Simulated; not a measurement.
# What DFT gives for CoRe

```
Re Co
1.0
     2.90966    0.00000    0.00000
     0.00000    2.90966    0.00000
     0.00000    0.00000    2.90966
Re Co
1 1
Direct
  0.00000 0.00000 0.00000
  0.50000 0.50000 0.50000
```

Level: r2SCAN, with U = 2.91 eV and J = 0.49 eV on Co d, U = 2.84 eV and J = 0.45 eV on Re d (atomic projectors), no spin polarisation; 500 eV; 11×11×11 Γ-centred mesh; fermi-dirac occupations (width 0.1325 eV); the program, fixed geometry.

Stress: The pressure is -2.9 GPa (compression positive), so with the atoms held at these fractions the cell would first shrink.
Electronic structure: It is a metal, with about 3.1 states/eV a cell as the mean within 0.25 eV of the Fermi level, mostly Co d (50 %) and Re d (44 %).
Contacts: Re–Co at 2.52 Å: least valence density 0.44 e/Å³ and ELF 0.33 there. Re–Re at 2.91 Å: least valence density 0.35 e/Å³ and ELF 0.38 there. Co–Co at 2.91 Å: least valence density 0.25 e/Å³ and ELF 0.26 there. Both are smooth PAW fields, read partly inside the augmentation spheres.
Charges: Bader charges in e: Co -0.04, Re +0.04. In the mean Re gives up most and Co takes most.

Origin: a known structure type with other elements, at an estimated volume, so it need not be a known compound. Caveats: no spin polarisation, so a magnetic state may lie lower.

Run time: the run behind this (2 atoms in its input) took 22 s (wall time) on one thread (processor not recorded). The program was a development build.
